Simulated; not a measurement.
Input:

Input:
```yaml
crystal:
  lattice:
    - [-2.027487283, 2.027487283, 7.4000840299]
    - [2.027487283, -2.027487283, 7.4000840299]
    - [2.027487283, 2.027487283, -7.4000840299]
  atoms:
    - { symbol: Cs, position: [0.0, 0.0, 0.0] }
    - { symbol: As, position: [0.3393157543, 0.3393157543, 0.0] }
    - { symbol: As, position: [0.6606842457, 0.6606842457, 0.0] }
    - { symbol: Ru, position: [0.75, 0.25, 0.5] }
    - { symbol: Ru, position: [0.25, 0.75, 0.5] }
kpoints:
  mp_grid: { grid: [14, 14, 14] }
  band_path:
    path:
      - [[0.0, 0.0, 0.0], [0.0, 0.0, 0.5], [0.25, 0.25, 0.25], [0.0, 0.5, 0.0], [0.0, 0.0, 0.0], [0.5, 0.5, -0.5], [0.2687664871, 0.7312335129, -0.2687664871]]  # Γ-X-P-N-Γ-M-S
      - [[-0.2687664871, 0.2687664871, 0.2687664871], [0.0, 0.0, 0.0]]  # S_0-Γ
      - [[0.0, 0.0, 0.5], [-0.0375329741, 0.0375329741, 0.5]]  # X-R
      - [[0.5, 0.5, -0.0375329741], [0.5, 0.5, -0.5]]  # G-M
    npoints: 12
hamiltonian:
  xc: r2scan
  pseudopotentials: { kind: paw }
scf:
  n_extra_bands: 10
  convergence: { dr2_threshold: 0.0000000001 }
  occupations: { method: gaussian, width: 0.05 }
checkpoint: { write: metal.run }
output:
  forces: true
  stress: true
  eigenvalues: true
  cutoff_correction: 700 eV
  dos:
    e_range: [-15.0, 12.0]
    de: 0.05
    nscf_kmesh: { grid: [22, 22, 22] }
    projected: { site_lists: { cell: [As, Cs, Ru] } }
```

Output (shortened):

```
basis.fft_grid_basis auto: the FFT boxes are laid along the combinations [[1, 0, 1], [0, 1, 1], [0, 0, 1]] of the cell's own vectors, 4.055, 4.055 and 7.936 Å …
Pseudopotential: Cs, paw, valence charge 9
Pseudopotential: As, paw, valence charge 15
Pseudopotential: Ru, paw, valence charge 16
Functional definition: r2SCAN
Crystal: 5 atoms, lattice volume = 121.678 Å³
Basis set: ecut = 500 eV, 3091 PW (Γ), FFT grids on a1+a3, a2+a3, a3, exchange–correlation on 120×120×240 points (64 copies of the dense FFT grid, shifted against one another)
Bands: 46, of which v1, the nominal top of the filled ones, is band 36 counted from 1 (35 counted from 0)
Symmetry: 16 space group operations
Space group: I4/mmm (ITA 139), of the structure as read, at distance tolerance 5.0e-5 Å
k-points: 244 of 2744
SCF iter   1: F=—  HF=-27198.957668 eV  |F-HF|=—  |Δ(HF+E_count)|=         —  Δρ=8.07e-3  dr2=1.13e-1  dr2_τ=2.80e-2  ethr=1.77e-3  ⟨swp⟩=6.6  Hψ=44269  notcnv=0  defer=99
preconditioner: auto → LDOS
SCF iter   2: F=—  HF=-27198.996587 eV  |F-HF|=—  |Δ(HF+E_count)|=   3.89e-2  Δρ=9.12e-3  dr2=1.53e-1  dr2_τ=1.57e-2  ethr=1.58e-4  ⟨swp⟩=3.0  Hψ=23333  notcnv=0  defer=1328
SCF iter   3: F=—  HF=-27198.966682 eV  |F-HF|=—  |Δ(HF+E_count)|=   2.99e-2  Δρ=1.56e-3  dr2=4.22e-3  dr2_τ=3.03e-4  ethr=1.58e-4  ⟨swp⟩=3.1  Hψ=19574  notcnv=0  defer=1328
SCF iter   4: F=—  HF=-27198.966075 eV  |F-HF|=—  |Δ(HF+E_count)|=   6.07e-4  Δρ=2.22e-4  dr2=7.21e-5  dr2_τ=5.29e-6  ethr=5.94e-6  ⟨swp⟩=2.0  Hψ=13799  notcnv=0  defer=1328
SCF iter   5: F=—  HF=-27198.966066 eV  |F-HF|=—  |Δ(HF+E_count)|=   9.25e-6  Δρ=8.44e-5  dr2=6.76e-6  dr2_τ=8.15e-7  ethr=1.02e-7  ⟨swp⟩=2.0  Hψ=16645  notcnv=0  defer=1328
SCF iter   6: F=—  HF=-27198.966063 eV  |F-HF|=—  |Δ(HF+E_count)|=   2.70e-6  Δρ=1.82e-5  dr2=2.72e-7  dr2_τ=2.66e-8  ethr=9.53e-9  ⟨swp⟩=2.0  Hψ=18098  notcnv=0  defer=1328
SCF iter   7: F=—  HF=-27198.966064 eV  |F-HF|=—  |Δ(HF+E_count)|=   1.81e-7  Δρ=4.25e-6  dr2=1.58e-8  dr2_τ=1.01e-9  ethr=3.83e-10  ⟨swp⟩=2.0  Hψ=16166  notcnv=0  defer=1328
SCF iter   8: F=—  HF=-27198.966064 eV  |F-HF|=—  |Δ(HF+E_count)|=   2.55e-8  Δρ=9.49e-7  dr2=8.17e-10  dr2_τ=9.00e-11  ethr=2.23e-11  ⟨swp⟩=2.0  Hψ=16470  notcnv=0  defer=1328
SCF iter   9: F=-27198.966064 eV  HF=-27198.966064 eV  |F-HF|=2.91e-11  |Δ(HF+E_count)|=  1.56e-10  Δρ=1.29e-7  dr2=1.42e-11  dr2_τ=1.24e-12  ethr=1.00e-12  ⟨swp⟩=10.5  Hψ=53285  notcnv=0
SCF 1 converged in 9 iterations: F = -27198.966064 eV  dr2 = 1.42e-11
NSCF: frozen V_eff on 112 k-points
NSCF: frozen V_eff on 834 k-points
WARN: pass on a band path, mesh or list of k-points …
SCF converged after 9 iterations
Free energy (F): -27198.966064 eV
Harris-Foulkes:  -27198.966064 eV  (|F-HF|=2.91e-11)
Internal energy: -27198.964079 eV  (E = F + TS)
E sigma→0 (E₀):  -27198.965071 eV
Entropy (-TS):   -0.001984 eV (-0.397 meV/atom)
Estimated correction to a cutoff of 700 eV: -0.005294 eV
Fermi energy:    10.866628 eV
--- Per-component energies (eV) ---
  E_band       = -969.896677
  E_kinetic    = 1383.974494
  E_local      = -11561.894313  (includes V_loc(G=0)·N_el)
  E_nonlocal   = -618.614966
  E_hartree    = 5329.028320
  E_xc         = -680.474454
  E_vxc        = -841.827043  (∫ρ·V_xc dr)
  E_paw        = -15750.677039  (= ΣΔE_a)
  E_vpaw       = -42.843405  (= ΣTr[D̂ρ^β])
  E_aug_tail   = 0.000158  (compensation charges beyond the density's cutoff)
  E_vtau       = 53.251587  (kinetic-family band-sum trace: ∫τ·v_τ [+ j·A + Jᵃ·Aᵃ] dr)
  E_ewald      = -5296.819432
  E_core_change = -3.486847  (= ΣΔE_core)
  E_smearing   = -0.001984  (= −TS)
  E_closure    =  0.000000  (closes the sum)
  Σ components = -27198.966064   (vs F -27198.966064, Δ=0.00e0)
  [band-id]    e_kinetic+e_local+e_nonlocal+2·e_hartree+e_vxc+e_vpaw+e_augmentation_tail+e_vtau = -969.896849   (vs E_band -969.896677, Δ=-1.72e-4)
--- Forces (eV/Å), atoms counted from 1 ---
  atom   1  Cs     0.00000000     0.00000000     0.00000000
  atom   2  As     0.00000000     0.00000000    -0.00053317
  atom   3  As     0.00000000     0.00000000     0.00053317
  atom   4  Ru     0.00000000     0.00000000     0.00000000
  atom   5  Ru     0.00000000     0.00000000     0.00000000
  max |Σ_I F_I| component: 1.30e-18 eV/Å
--- Stress (GPa, compression-positive) ---
       -0.000576       0.000000       0.000000
        0.000000      -0.000576       0.000000
        0.000000       0.000000      -0.000812
  P = ⅓ Tr σ = -0.0007 GPa (-0.007 kbar)
--- Band table (eV; the first three rows and the last of 244) ---
  k-point 0: bands = ["-63.3304", "-63.2703", "-32.8177", "-32.8177", "-32.5182", "-32.5182", "-32.4603", "-32.3876", "-25.0568", "-25.0465", "-25.0423", "-25.0408", "-25.0308", "-25.0308", "-25.0263", "-25.0263", "-25.0141", "-25.0124", "-12.0286", …
  k-point 1: bands = ["-63.3289", "-63.2718", "-32.8198", "-32.8016", "-32.5355", "-32.5167", "-32.4584", "-32.3892", "-25.0566", "-25.0467", "-25.0422", "-25.0408", "-25.0312", "-25.0309", "-25.0267", "-25.0266", "-25.0141", "-25.0123", "-12.0195", …
  k-point 2: bands = ["-63.3246", "-63.2759", "-32.8257", "-32.7565", "-32.5836", "-32.5124", "-32.4529", "-32.3938", "-25.0559", "-25.0472", "-25.0420", "-25.0409", "-25.0321", "-25.0312", "-25.0279", "-25.0276", "-25.0140", "-25.0123", "-11.9939", …
  k-point 243: bands = ["-63.3304", "-63.2703", "-32.8177", "-32.8177", "-32.5182", "-32.5182", "-32.4603", "-32.3876", "-25.0568", "-25.0465", "-25.0423", "-25.0408", "-25.0308", "-25.0308", "-25.0263", "-25.0263", "-25.0141", "-25.0124", "-12.0282", …
```

Cost: about 5 core-minutes (a rough figure) on shared cores.

The workflow started from a Materials Project entry (that database holds measured and hypothetical structures alike); the Crystallography Open Database copy checked does not list it. Its standing as an ambient phase is unchecked. The cell was relaxed with r²SCAN under the symmetry of its start; whether a distortion lowers the energy is not shown. The run is not spin-polarised. Scalar-relativistic: spin–orbit coupling is off unless named, which matters more the heavier the elements.

Potentials: the later of the program's two PAW sets.

The program is a plane-wave DFT code.
